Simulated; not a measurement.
Na3SbSe4:
```xyz
8
Lattice="-3.7622 3.7622 3.7622 3.7622 -3.7622 3.7622 3.7622 3.7622 -3.7622" Properties=species:S:1:pos:R:3 pbc="T T T"
Na     0.0000     3.7622     0.0000
Na     3.7622     0.0000     0.0000
Na     0.0000     0.0000     3.7622
Sb     0.0000     0.0000     0.0000
Se     1.4329     1.4329    -1.4329
Se     1.4329    -1.4329     1.4329
Se     2.3294     2.3294     2.3294
Se    -1.4329     1.4329     1.4329
```

Relaxed with HSE06.

Task: Give the Bader charges and basin volumes of the independent atoms, plane-wave PAW HSE06.

Result: 

```tsv
atom	Bader charge (e)	Bader volume (Å³)
Na1	+0.87	10.8
Sb4	+1.18	20.6
Se5	-0.95	40.0
```

Space group I-43m. The first step of the workflow began from a Materials Project structure, measured or hypothetical; the Crystallography Open Database files this formula in space group No. 217, but the cells were not matched. Its standing as an ambient phase is unchecked. The HSE06 relaxation kept the symmetry of its start; its stability against distortions is not shown here. Scalar-relativistic: spin–orbit coupling is off unless named, which matters more the heavier the elements.

Potentials: the later of the program's two PAW sets.
